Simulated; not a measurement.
The relaxed structure here is a generated cell of ZnO: the first start was made by placing the elements on the sites of a structure type, and the end was not matched to a known phase here, so it may be hypothetical. Known forms of ZnO include space group No. 186.

The end point of a relaxation of ZnO. Space group Pm-3m (No. 221), AFLOW prototype AB_cP6_221_c_d (as in NbO). Level of theory: PBEsol (plane waves to 420 eV, PAW, scalar-relativistic).

```cif
data_O3Zn3
_chemical_formula_sum 'O3 Zn3'
_space_group_name_H-M_alt 'Pm-3m'
_space_group_IT_number 221
_space_group_name_Hall '-P 4 2 3'
_cell_length_a 4.03546
_cell_length_b 4.03546
_cell_length_c 4.03546
_cell_angle_alpha 90.000
_cell_angle_beta 90.000
_cell_angle_gamma 90.000
loop_
_atom_site_label
_atom_site_type_symbol
_atom_site_symmetry_multiplicity
_atom_site_Wyckoff_symbol
_atom_site_fract_x
_atom_site_fract_y
_atom_site_fract_z
_atom_site_occupancy
O1 O 3 c 0.00000 0.50000 0.50000 1
Zn1 Zn 3 d 0.00000 0.00000 0.50000 1
```

- Volume per atom: 10.95 Å³
- Band gap: no gap (metallic)
- Density of states at the Fermi level: about 0.51 states/eV/atom (0.05 eV Fermi–Dirac broadening, 12×12×12 k-mesh)
- Shortest distances: O–Zn 2.02 Å; O–O 2.85 Å; Zn–Zn 2.85 Å
- k-mesh: 12×12×12

Band energies at high-symmetry points (eV from the Fermi level; labels of this space group; no spin-orbit coupling), from −5 eV up to 5.0 eV:

```csv
point,energies
Γ,-3.15 -3.15 -3.15 -1.73 -0.63 -0.63 -0.63
X,-4.06 -3.90 -3.90 -3.44 -3.44 -2.41 -1.74 -0.64 -0.64 1.76 2.22
M,-3.19 -3.19 -2.85 -2.85 -2.18 -0.83 -0.14 0.05 1.27 4.88 4.88
R,-4.44 -4.44 -4.44 -2.40 -2.35 0.11 0.11 0.21 0.21 0.21
```

No spin polarisation in the result.

The run could not lose the symmetry of its start: the end is stationary, and may be a saddle point rather than a minimum.

All atoms sit on sites fixed by symmetry, so only the cell could relax.
